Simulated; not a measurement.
Input file for the program:

Input:
```yaml
crystal:
  lattice:
    - [-1.575414503, 1.575414503, 2.473180021]
    - [1.575414503, -1.575414503, 2.473180021]
    - [1.575414503, 1.575414503, -2.473180021]
  atoms:
    - { symbol: In, position: [0.0, 0.0, 0.0] }
kpoints:
  mp_grid: { grid: [18, 18, 18] }
  band_path:
    path:
      - [[0.0, 0.0, 0.0], [0.0, 0.0, 0.5], [0.25, 0.25, 0.25], [0.0, 0.5, 0.0], [0.0, 0.0, 0.0], [0.5, 0.5, -0.5], [0.3514420993, 0.6485579007, -0.3514420993]]  # Γ-X-P-N-Γ-M-S
      - [[-0.3514420993, 0.3514420993, 0.3514420993], [0.0, 0.0, 0.0]]  # S_0-Γ
      - [[0.0, 0.0, 0.5], [-0.2028841985, 0.2028841985, 0.5]]  # X-R
      - [[0.5, 0.5, -0.2028841985], [0.5, 0.5, -0.5]]  # G-M
    npoints: 12
basis: { xc_grid: 2 }
hamiltonian:
  xc: lda
  pseudopotentials: { kind: paw }
scf:
  n_extra_bands: 8
  convergence: { dr2_threshold: 0.0000000001 }
  occupations: { method: gaussian, width: 0.1 }
checkpoint: { write: metal.run }
output:
  forces: true
  stress: true
  eigenvalues: true
  cutoff_correction: 700 eV
  dos:
    e_range: [-15.0, 12.0]
    de: 0.05
    nscf_kmesh: { grid: [28, 28, 28] }
    projected: { site_lists: { cell: [In] } }
```

Output (shortened):

```
Pseudopotential: In, paw, valence charge 13
Functional definition: SPW92
Crystal: 1 atoms, lattice volume = 24.553 Å³
Basis set: ecut = 420 eV, 493 PW (Γ), exchange–correlation on 48×48×48 points (8 copies of the dense FFT grid, shifted against one another)
Bands: 15, of which v1, the nominal top of the filled ones, is band 7 counted from 1 (6 counted from 0)
Symmetry: 16 space group operations
Space group: I4/mmm (ITA 139), of the structure as read, at distance tolerance 2.9e-5 Å
k-points: 480 of 5832
SCF iter   1: F=—  HF=-5457.168448 eV  |F-HF|=—  |Δ(HF+E_count)|=         —  Δρ=7.62e-3  dr2=7.94e-3  ethr=1.77e-3  ⟨swp⟩=5.0  Hψ=39219  notcnv=0  defer=451
preconditioner: auto → none
SCF iter   2: F=—  HF=-5457.165001 eV  |F-HF|=—  |Δ(HF+E_count)|=   3.45e-3  Δρ=3.21e-3  dr2=1.38e-3  ethr=6.11e-5  ⟨swp⟩=1.3  Hψ=11629  notcnv=0  defer=518
SCF iter   3: F=—  HF=-5457.164509 eV  |F-HF|=—  |Δ(HF+E_count)|=   4.92e-4  Δρ=2.66e-4  dr2=1.15e-5  ethr=1.06e-5  ⟨swp⟩=2.0  Hψ=8117  notcnv=0  defer=518
SCF iter   4: F=—  HF=-5457.164508 eV  |F-HF|=—  |Δ(HF+E_count)|=   1.55e-6  Δρ=1.58e-4  dr2=4.77e-6  ethr=8.82e-8  ⟨swp⟩=2.0  Hψ=8784  notcnv=0  defer=518
SCF iter   5: F=—  HF=-5457.164505 eV  |F-HF|=—  |Δ(HF+E_count)|=   2.54e-6  Δρ=4.69e-5  dr2=4.52e-7  ethr=3.67e-8  ⟨swp⟩=2.7  Hψ=9300  notcnv=0  defer=518
SCF iter   6: F=—  HF=-5457.164504 eV  |F-HF|=—  |Δ(HF+E_count)|=   8.03e-7  Δρ=2.93e-6  dr2=1.83e-9  ethr=3.48e-9  ⟨swp⟩=2.1  Hψ=8284  notcnv=0  defer=518
SCF iter   7: F=-5457.164504 eV  HF=-5457.164504 eV  |F-HF|=1.82e-12  |Δ(HF+E_count)|=   1.43e-9  Δρ=1.22e-7  dr2=3.42e-12  ethr=1.00e-12  ⟨swp⟩=9.7  Hψ=35449  notcnv=0
SCF 1 converged in 7 iterations: F = -5457.164504 eV  dr2 = 3.42e-12
NSCF: frozen V_eff on 112 k-points
NSCF: frozen V_eff on 1639 k-points
SCF converged after 7 iterations
Free energy (F): -5457.164504 eV
Harris-Foulkes:  -5457.164504 eV  (|F-HF|=1.82e-12)
Internal energy: -5457.162679 eV  (E = F + TS)
E sigma→0 (E₀):  -5457.163592 eV
Entropy (-TS):   -0.001826 eV (-1.826 meV/atom)
Estimated correction to a cutoff of 700 eV: -0.001157 eV
Fermi energy:    10.803047 eV
--- Per-component energies (eV) ---
  E_band       = -16.446291
  E_kinetic    = 242.850753
  E_local      = -1039.603473  (includes V_loc(G=0)·N_el)
  E_nonlocal   = 369.213166
  E_hartree    = 406.229763
  E_xc         = -214.512271
  E_vxc        = -102.173210  (∫ρ·V_xc dr)
  E_paw        = -4012.825435  (= ΣΔE_a)
  E_vpaw       = -299.193147  (= ΣTr[D̂ρ^β])
  E_aug_tail   = 0.000025  (compensation charges beyond the density's cutoff)
  E_ewald      = -1208.799743
  E_core_change = 0.284536  (= ΣΔE_core)
  E_smearing   = -0.001826  (= −TS)
  E_closure    = 0.000000  (closes the sum)
  Σ components = -5457.164504   (vs F -5457.164504, Δ=0.00e0)
  [band-id]    e_kinetic+e_local+e_nonlocal+2·e_hartree+e_vxc+e_vpaw+e_augmentation_tail = -16.446361   (vs E_band -16.446291, Δ=-7.06e-5)
--- Forces (eV/Å), atoms counted from 1 ---
  atom   1  In     0.00000000     0.00000000     0.00000000
  max |Σ_I F_I| component: 0.0 eV/Å
--- Stress (GPa, compression-positive) ---
       -0.000700       0.000000       0.000000
        0.000000      -0.000700       0.000000
        0.000000       0.000000       0.000377
  P = ⅓ Tr σ = -0.0003 GPa (-0.003 kbar)
--- Band table (eV; the first three rows and the last of 480) ---
  k-point 0: bands = ["-3.9360", "-3.7499", "-3.7499", "-3.6999", "-3.5236", "0.7758", "21.8013", "21.8013", "22.0412", "22.6850", "25.4096", "25.5541", "25.5541", "25.6260", "27.5282"]
  k-point 1: bands = ["-3.9186", "-3.7590", "-3.7416", "-3.6943", "-3.5316", "0.8769", "21.1365", "21.3781", "21.4291", "22.2502", "25.7308", "26.1517", "26.1668", "26.3520", "27.8245"]
  k-point 2: bands = ["-3.8679", "-3.7854", "-3.7176", "-3.6809", "-3.5537", "1.1820", "19.8647", "20.1353", "20.5907", "21.4432", "26.0919", "26.2328", "27.5042", "27.6458", "27.9478"]
  k-point 479: bands = ["-4.1287", "-3.9713", "-3.4182", "-3.3918", "-3.3918", "7.4869", "7.7314", "15.9730", "15.9730", "19.6938", "19.8283", "33.9536", "35.9831", "35.9831", "36.2967"]
```

Cost: roughly 40 core-seconds on shared cores.

The cell was relaxed with LDA under the symmetry of its start. Spin–orbit coupling is left out wherever it is not named.

Potentials: the later of the program's two PAW sets.

The program is a plane-wave DFT code.
